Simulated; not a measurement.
Given:

CaGaSi:
```
CaGaSi
1.0
    4.14977     0.00000     0.00000
   -2.07489     3.59381     0.00000
    0.00000     0.00000     4.36403
Ca Ga Si
1 1 1
Direct
  0.66667   0.33333   0.00000
  0.00000   0.00000   0.50000
  0.33333   0.66667   0.50000
```

This is the PBE-relaxed structure. Tensor components refer to the Cartesian frame of this cell.

**Question.** All from plane-wave PAW PBE, unless another level is named. Give the highest zone-centre frequency.

**Answer.** 371 cm⁻¹.

**Question.** Give the Poisson's ratio.

**Answer.** 0.21.

**Question.** And the elastic constants (relaxed ions, GPa)?

**Answer.** C11 = 142, C12 = 55.1, C13 = 18.2, C33 = 79.7, C44 = 35.6.

Space group P-6m2. The workflow started from a Materials Project entry (that database holds measured and hypothetical structures alike); the Crystallography Open Database copy checked does not list it. With Ga and Si taken as one species the cell has the higher symmetry P6/mmm, so it may be an ordered model of a mixed-site phase. Whether it is the stable phase at ambient conditions was not checked. The cell was relaxed with PBE under the symmetry of its start; of distortions, only those at the zone centre were tested, and some modes there are weakly imaginary. As this level gives no gap, shear constants depend on the k-mesh and smearing (Fermi–Dirac, 0.1 eV here). As this level gives no gap, phonon frequencies hold no LO–TO term and depend on the k-mesh and smearing (Fermi–Dirac, 0.1 eV here).

Potentials: the later of the program's two PAW sets.
